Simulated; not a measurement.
The relaxed structure here is a generated cell of Si2Ni: the first start was made by a random draw of sites in a space group, and the end was not matched to a known phase here, so it may be hypothetical. Known forms of Si2Ni include space group No. 225.

A relaxed structure of Si₂Ni. Level of theory: PBEsol (plane waves to 420 eV, PAW, scalar-relativistic).

```xyz
6
Lattice="4.9398 0.0000 0.0000 -2.4699 4.2780 0.0000 0.0000 0.0000 3.7959" Properties=species:S:1:pos:R:3 pbc="T T T"
Ni     0.0000     2.8520     2.5881
Ni     2.4699     1.4260     2.5881
Si     2.4699     0.0000     0.7255
Si    -1.2350     2.1390     0.7255
Si     1.2350     2.1390     0.7255
Si     0.0000     0.0000     3.2656
```

Problem. Find the space group and the Wyckoff positions (tolerance 0.01 Å).

Solution. Space group P6mm (No. 183); a = 4.9398 Å, b = 4.9398 Å, c = 3.7959 Å, α = 90.00°, β = 90.00°, γ = 120.00°

| atom | site | symmetry | x | y | z |
|---|---|---|---|---|---|
| Ni | 2b | 3m. | 0.3333 | 0.6667 | 0.6818 |
| Si | 3c | 2mm | 0.5000 | 0.5000 | 0.1911 |
| Si | 1a | 6mm | 0.0000 | 0.0000 | 0.8603 |

Problem. Give the shortest distances between elements (the closest pairs, up to four, under 3.6 Å).

Solution. Ni–Si 2.35 Å; Si–Si 2.47 Å; Ni–Ni 2.85 Å.

| Property | Value |
|---|---|
| Volume per atom | 13.37 Å³ |
| Band gap | no gap (metallic) |
| Density of states at the Fermi level | about 0.35 states/eV/atom (0.05 eV Fermi–Dirac broadening, 11×11×12 k-mesh) |
| Magnetic moment | zero (the starting moments vanished) |

No spin polarisation in the result: the starting moments vanished. A magnetic state may lie lower.

The run could not lose the symmetry of its start, so the end can be a saddle point.
